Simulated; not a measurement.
A starting guess for Ta3Si:

```xyz
4
Lattice="0.0000 3.4778 3.4778 3.4778 0.0000 3.4778 3.4778 3.4778 0.0000" Properties=species:S:1:pos:R:3 pbc="T T T"
Si     0.0000     0.0000     0.0000
Ta     3.4778     3.4778     3.4778
Ta     1.7389     1.7389     1.7389
Ta     5.2167     5.2167     5.2167
```

**Question.** What pressure does plane-wave PAW PBE find here?

**Answer.** -26.4 GPa.

**Question.** Cell and atoms are relaxed under the start's symmetry. What changes?

**Answer.** The volume shrinks by 19.8 % and the energy changes by -425 meV/atom; space group Fm-3m. Structure at the end of this first relaxation, on a coarse k-mesh:
```xyz
4
Lattice="0.0000 3.2311 3.2311 3.2311 0.0000 3.2311 3.2311 3.2311 0.0000" Properties=species:S:1:pos:R:3 pbc="T T T"
Si     0.0000     0.0000     0.0000
Ta     3.2311     3.2311     3.2311
Ta     1.6155     1.6155     1.6155
Ta     4.8466     4.8466     4.8466
```

The cell is a constructed one: a structure type filled with these elements; neither database checked (COD, Materials Project) lists it. Its standing as an ambient phase is unchecked. The cell was relaxed with PBE under the symmetry of its start; its stability against distortions is not shown here. The run is not spin-polarised. Scalar-relativistic: spin–orbit coupling is off unless named, which matters more the heavier the elements.

Potentials: the later of the program's two PAW sets.
